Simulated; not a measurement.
NbAu2:
```cif
data_Au2Nb
_chemical_formula_sum 'Au2 Nb1'
_space_group_name_H-M_alt 'P6/mmm'
_space_group_IT_number 191
_space_group_name_Hall '-P 6 2'
_cell_length_a 4.69077
_cell_length_b 4.69077
_cell_length_c 2.76154
_cell_angle_alpha 90.000
_cell_angle_beta 90.000
_cell_angle_gamma 120.000
loop_
_atom_site_label
_atom_site_type_symbol
_atom_site_symmetry_multiplicity
_atom_site_Wyckoff_symbol
_atom_site_fract_x
_atom_site_fract_y
_atom_site_fract_z
_atom_site_occupancy
Au1 Au 2 d 0.33333 0.66667 0.50000 1
Nb1 Nb 1 a 0.00000 0.00000 0.00000 1
```

Relaxed at zero pressure with PBE (plane waves, PAW).

The volume is raised by 9 % and shape and atoms relax at that volume. What pressure results, and how do the axes share the change?

-12.3 GPa; a 3.0 %, b 3.0 %, c 2.8 %; the energy rises by 66 meV/atom.

Give the new structure.


Space group P6/mmm (No. 191); a = b = 4.831 Å, c = 2.838 Å, α = β = 90.00°, γ = 120.00°

```json
[
 {"atom": "Au", "site": "2d", "symmetry": "-6m2", "x": "0.3333", "y": "0.6667", "z": "0.5000"},
 {"atom": "Nb", "site": "1a", "symmetry": "6/mmm", "x": "0.0000", "y": "0.0000", "z": "0.0000"}
]
```

The phase is kept; no other phase was compared at this pressure.

The workflow started from an entry of the Crystallography Open Database (COD). Its standing as an ambient phase is unchecked. The PBE relaxation kept the symmetry of its start; whether a distortion lowers the energy is not shown. No spin polarisation was allowed. Axis ratios of metals converge slowly with the k-mesh, so a and c are less sure than the volume. Scalar-relativistic: spin–orbit coupling is off unless named, which matters more the heavier the elements.

Potentials: the later of the program's two PAW sets.
